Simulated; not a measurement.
**PaCo in the CsCl-type structure**

Level of theory: DFT, PBEsol, scalar-relativistic, collinear spin; plane waves to 420 eV with PAW datasets, Γ-centred 10×10×10 mesh, 0.05 eV Gaussian smearing. The datasets are the program's generated set soft_2.

```xyz
2
Lattice="3.2577 0.0000 0.0000 0.0000 3.2577 0.0000 0.0000 0.0000 3.2577" Properties=species:S:1:pos:R:3 pbc="T T T"
Pa    0.0000    0.0000    0.0000
Co    1.6288    1.6288    1.6288
```

The structure was built from a prototype; whether the compound forms in it isn't claimed.

Magnetic state: non-magnetic, site spin moments none.

Cell and atoms are those of this level's equilibrium.

Path: Γ–X–M–Γ–R–X | R–M, with Γ = (0.000, 0.000, 0.000), X = (0.000, 0.500, 0.000), M = (0.500, 0.500, 0.000), R = (0.500, 0.500, 0.500) in reciprocal vectors of the calculation's cell.

Is it a metal or an insulator, and if it has a gap, where are the band edges on this path?

A metal: bands cross the Fermi level.

Bands as a text map, energy in eV from the Fermi level (dashes), each leg drawn with the same width, + spin up, o spin down, # both:
```
  1.75 |####  #######   ## #####  #   ######       # 
  1.50 | ############    ## # ## #     ##  #      #  
  1.25 |#####   ### ########### # ######  # #########
  1.00 |###       ###  ######### ##   # ##           
  0.75 | ##        # ##     # #  #     #         ####
  0.50 |  ##        #     ##   ## #     #            
  0.25 |   ##     #     ## #    ##    #         #    
  0.00 |-------------#-#--#------------#-------#-----
 -0.25 |    ##      ###           ##  #  #       ####
 -0.50 |     #   # #  #            # #        # #####
 -0.75 |      # # #####             ##### # #########
 -1.00 |       ####  # #            ##  #######      
 -1.25 |         #  #   #         ###### #  ###      
 -1.50 |#########       ######## ##     ####   #     
 -1.75 |    ###### #     # #   ##          #    #    
 -2.00 |         ###    ###     ##        #          
 -2.25 |    #      ### ##                            
 -2.50 |              #   #                      ####
 -2.75 |                        ##     ###      #    
 -3.00 |   #   ##                 ## ##  ###  ##  #  
 -3.25 |     ## #########  #   ###  ##### # ##     ##
 -3.50 |  # #  #         ##        # #  #  #  #      
 -3.75 |   #  #   #        #      #   #              
 -4.00 | ##              #  # #        #       #     
 -4.25 |#    #     #      #  #                       
 -4.50 |                #                       #    
 -4.75 |    #                  #                     
 -5.00 |            #  #                         #   
        Γ      X      M      Γ      R      XR       M
```

For elements this heavy, spin–orbit coupling would shift levels and gaps; it isn't included here. The starting moments died out; a magnetic state reached from other starts isn't excluded.

Time and hardware: the run behind this (2 atoms in its input, 3 SCF iterations) took 4.7 s of wall time on 4 threads (processor not recorded). The program was a development build.
